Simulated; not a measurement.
Consider the following.

ZrO$_{2}$:
Space group Pca2₁ (No. 29); a = 5.257 Å, b = 5.050 Å, c = 5.071 Å, α = β = γ = 90.00°

| atom | site | symmetry | x | y | z |
|---|---|---|---|---|---|
| Zr | 4a | 1 | 0.4687 | 0.7328 | 0.2473 |
| O | 4a | 1 | 0.2681 | 0.4619 | 0.0001 |
| O | 4a | 1 | 0.6329 | 0.0700 | 0.1086 |

This is the PBEsol-relaxed structure.

All from PBEsol (plane waves, PAW), unless another level is named. Estimate the formation energy from the elements (no fitted shifts).

-3.46 eV/atom.

What about the HSE06 gap on the PBEsol cell?

5.54 eV.

Predict the valence-band maximum.

at Γ.

Space group Pca2_1. The cell was relaxed with PBEsol under the symmetry of its start. The run is not spin-polarised. The references are the lowest solids computed at this level, not always the standard phases (solids in place of the gases). Spin–orbit coupling is left out wherever it is not named.

Potentials: the earlier of the program's two PAW sets. The files were generated under PBE; for other functionals the program regenerates the frozen cores, and for LDA and PBEsol the local potential too.
